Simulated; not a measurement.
CaTiO3 (cubic perovskite)

```
CaTiO3
1.0
    7.60726     0.00000     0.00000
    3.80363     3.80363     0.00000
    0.00000     0.00000     3.80363
Ca Ti O
2 2 6
Cartesian
  0.00000   0.00000   0.00000
  3.80363   0.00000   0.00000
  1.90182   1.90182   1.90182
  5.70545   1.90182   1.90182
  7.60726   1.90182   1.90182
  3.80363   1.90182   1.90182
  1.90182   1.90182   0.00000
  5.70545   1.90182   0.00000
  1.90182   0.00000   1.90182
  5.70545   0.00000   1.90182
```

A phonon eigenvector at M = (0.5, 0.5, 0.0) is frozen into this cell: atom i moves by Q times the vector below, so Q is the largest atomic displacement, in Å. The cell is held. (q is in reciprocal vectors of the primitive cell; the cell shown is doubled to hold the pattern.)

```
atom       x       y      z
----  ------  ------  -----
O5     0.000  -1.000  0.000
O6     0.000   1.000  0.000
O9     1.000   0.000  0.000
O10   -1.000   0.000  0.000
```

Atoms not listed stay in place.

Computed with LDA (plane waves to 420 eV, PAW, scalar-relativistic). k mesh 9×9×9 (Γ-centred), Fermi-Dirac smearing 0.05 eV. CaTiO3 is run without spin polarisation. CaTiO3 was relaxed with its symmetry unable to fall. This is a high-temperature form of CaTiO3.

```csv
Q (Å),−dE/dQ from forces (eV/Å)
-0.660,7.077
-0.550,2.919
-0.440,0.210
-0.330,-1.233
-0.220,-1.576
-0.110,-1.041
0.000,0.000
0.110,1.041
0.220,1.576
0.330,1.233
0.440,-0.210
0.550,-2.919
0.660,-7.077
```

**Question.** What harmonic wavenumber does the curvature at Q = 0 give?

**Answer.** 208i cm⁻¹. E″ = -10.23 eV/Å², M = Σ mᵢ|uᵢ|² = 64.0 u, ν̃ = 521.5·√(|E″|/M), imaginary since E″ < 0.

(For displaced atoms, the force is minus the slope of the energy, and its curvature is a force constant, which sets phonon frequencies.)
